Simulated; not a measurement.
# Computed properties of Mn₃RhN

Mn₃RhN:
```xyz
5
Lattice="3.7056 0.0000 0.0000 0.0000 3.7056 0.0000 0.0000 0.0000 3.7056" Properties=species:S:1:pos:R:3 pbc="T T T"
Rh     0.0000     0.0000     0.0000
Mn     0.0000     1.8528     1.8528
Mn     1.8528     0.0000     1.8528
Mn     1.8528     1.8528     0.0000
N      1.8528     1.8528     1.8528
```

Space group Pm-3m (No. 221), anti-perovskite; conventional cell a = 3.7056 Å, b = 3.7056 Å, c = 3.7056 Å, α = 90.00°, β = 90.00°, γ = 90.00°.

Method: PBEsol (plane waves, PAW). Geometry: relaxed at this level of theory. Other levels are named where they apply.

Cell and energy:

- Volume per atom: 10.18 Å³
- Density: 9.19 g/cm³
- Formation energy from the elements (no fitted shifts): -203 meV/atom

Electronic structure:

Electronic character: metallic (no gap)
Density of states at the Fermi level: 1.1 states/eV per atom (mean over ±0.08 eV)
Gap with spin–orbit coupling: none (metallic)

Magnetism:

- Magnetic order: non-magnetic (starting moments vanished)

Mechanics:

* **Bulk modulus (Birch–Murnaghan fit)**: 318 GPa
* **Pressure derivative B′**: 4.6
* **Elastic constants (relaxed ions, GPa)**: C11 = 623, C12 = 166, C44 = 158
* **Mechanical stability**: stable (all eigenvalues of C positive)
* **Hill bulk and shear moduli**: 318 and 183 GPa
* **Young's modulus**: 461 GPa
* **Poisson's ratio**: 0.26
* **Debye temperature from the elastic constants**: 682 K

Phonons:

Highest zone-centre frequency: 602 cm^-1
Zone-centre stability: unstable, softest mode 105i cm⁻¹

The workflow started from an entry of the Crystallography Open Database (COD). Its standing as an ambient phase is unchecked. The PBEsol relaxation kept the symmetry of its start. The workflow began spin-polarised and lost its moments. The volume moved by -17 % from the start of the relaxation. The volume fell by over 15 % from the filed cell, which may lack light atoms or belong to other conditions. As this level gives no gap, shear constants depend on the k-mesh and smearing (Fermi–Dirac, 0.1 eV here). As this level gives no gap, phonon frequencies hold no LO–TO term and depend on the k-mesh and smearing (Fermi–Dirac, 0.1 eV here). On the denser mesh and wider smearing of the elastic run this cell carries a stress of 0.5 GPa. The references are the lowest solids computed at this level, not always the standard phases (solids in place of the gases). Spin–orbit coupling is left out wherever it is not named.

Potentials: the later of the program's two PAW sets.
